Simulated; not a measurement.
Question: Each is relaxed and computed with an electronic-structure code at the r²SCAN level (PAW). Which is the only metal?
(A) Fe2P2O7, P-1 (Pearson symbol aP11)
(B) LiPS3, C2/m (Pearson symbol mS20)
(C) InP, P6_222 (In on 3c, P on 3d)
(D) LiFeP, P4/nmm (Li on 2c, Fe on 2a, P on 2c)

Answer: D, LiFeP, P4/nmm (Li on 2c, Fe on 2a, P on 2c). LiFeP: metal; LiPS3: gap 2.12 eV (indirect); Fe2P2O7: gap 1.12 eV (indirect); InP: gap 0.42 eV. Spin orders computed, not proven ground states: Fe2P2O7, P-1 (Pearson symbol aP11) ferromagnetic. Typed or built starts, not in the databases checked: InP, P6_222 (In on 3c, P on 3d). Not the usual ambient phase: InP, P6_222 (In on 3c, P on 3d). Standing as an ambient phase not checked: LiFeP, P4/nmm (Li on 2c, Fe on 2a, P on 2c); LiPS3, C2/m (Pearson symbol mS20); Fe2P2O7, P-1 (Pearson symbol aP11). All cells were relaxed under the symmetry of their starts (and spin orders); stability against distortions was not tested throughout. Rows with no word on spin ran without spin polarisation. No Hubbard U is applied. Spin–orbit coupling is left out wherever it is not named.

Potentials: the later of the program's two PAW sets.
